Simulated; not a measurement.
Total density of states per atom from DFT-r²SCAN+D4 with PAW potentials, in 0.25 eV bins, energy from the Fermi level:

| E (eV) | states/eV/atom |
|---|---|
| -7.85 | 0.28 |
| -7.60 | 2.28 |
| -7.35 | 0.76 |
| -7.10 | 0.00 |
| -6.85 | 0.00 |
| -6.60 | 0.00 |
| -6.35 | 0.21 |
| -6.10 | 0.33 |
| -5.85 | 0.38 |
| -5.60 | 0.44 |
| -5.35 | 0.17 |
| -5.10 | 0.07 |
| -4.85 | 0.00 |
| -4.60 | 0.49 |
| -4.35 | 0.69 |
| -4.10 | 0.49 |
| -3.85 | 0.88 |
| -3.60 | 1.04 |
| -3.35 | 0.68 |
| -3.10 | 0.53 |
| -2.85 | 0.00 |
| -2.60 | 0.00 |
| -2.35 | 0.00 |
| -2.10 | 0.00 |
| -1.85 | 0.09 |
| -1.60 | 0.17 |
| -1.35 | 0.20 |
| -1.10 | 0.23 |
| -0.85 | 0.28 |
| -0.60 | 0.38 |
| -0.35 | 0.20 |
| -0.10 | 0.05 |
| 0.15 | 0.43 |
| 0.40 | 0.33 |
| 0.65 | 0.33 |
| 0.90 | 0.42 |
| 1.15 | 0.73 |
| 1.40 | 1.24 |
| 1.65 | 0.99 |
| 1.90 | 1.32 |
| 2.15 | 1.54 |
| 2.40 | 0.54 |
| 2.65 | 0.74 |
| 2.90 | 0.65 |
| 3.15 | 0.20 |
| 3.40 | 0.20 |
| 3.65 | 0.24 |
| 3.90 | 0.19 |

Question: Pick the material that matches.
A) BiH, capped honeycomb (chair)-type layer
B) Ti2CFH, Janus MXene-type layer
C) Ti, flat triangular-type layer
D) C, α-graphyne-type layer

Answer: B, Ti2CFH, Janus MXene-type layer

Space group P3m1 (Janus MXene-type). The layer was typed in or built on a layer type; whether it exists free-standing was not checked. The cell was relaxed with r²SCAN+D4 under the symmetry of its start; its stability against distortions is not shown here. The run is not spin-polarised. Without spin polarisation and U, an open-shell compound can come out a false metal.

Potentials: the later of the program's two PAW sets.
